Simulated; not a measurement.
Relaxed HfSi2 (C49 type, space group Cmcm):

```yaml
crystal:
  lattice:
    - [1.84139, -7.29901, 0.00000]
    - [1.84139, 7.29901, 0.00000]
    - [0.00000, 0.00000, 3.65821]
  atoms:
    - { symbol: Si, position: [0.94568, 0.05432, 0.75000] }
    - { symbol: Si, position: [0.05432, 0.94568, 0.25000] }
    - { symbol: Si, position: [0.24976, 0.75024, 0.75000] }
    - { symbol: Si, position: [0.75024, 0.24976, 0.25000] }
    - { symbol: Hf, position: [0.60551, 0.39449, 0.75000] }
    - { symbol: Hf, position: [0.39449, 0.60551, 0.25000] }
```

Computed with PBE (plane waves to 420 eV, PAW, scalar-relativistic). k mesh 11×11×10 (Γ-centred), Fermi-Dirac smearing 0.05 eV. With partly filled bands, energies and forces of such displacements shift with the k mesh and the smearing. HfSi2 is run without spin polarisation. HfSi2 was relaxed with its symmetry unable to fall. Relaxed HfSi2 has the space group of a phase filed in the COD or a table of measured cells, and wasn't matched to it further. Spin-orbit coupling is left out, though Hf is heavy.

One atom of the cell was then moved (with its periodic images), all else fixed, and the forces (eV/Å) came out as:

```
atom     Fx      Fy      Fz
----  -----  ------  ------
Si1   0.000   1.544  -2.217
Si2   0.000  -2.190   3.659
Si3   0.000   0.089   0.053
Si4   0.000   0.113  -0.069
Hf5   0.000   0.126  -1.395
Hf6   0.000   0.319  -0.031
```

Q: Which atom was moved, and by which vector (Å)?

A: Si2, by (0.00, 0.19, -0.22), 0.29 Å in all.

(A displaced cell: forces are minus the slopes of the energy, force constants its curvatures, and phonons follow from these.)
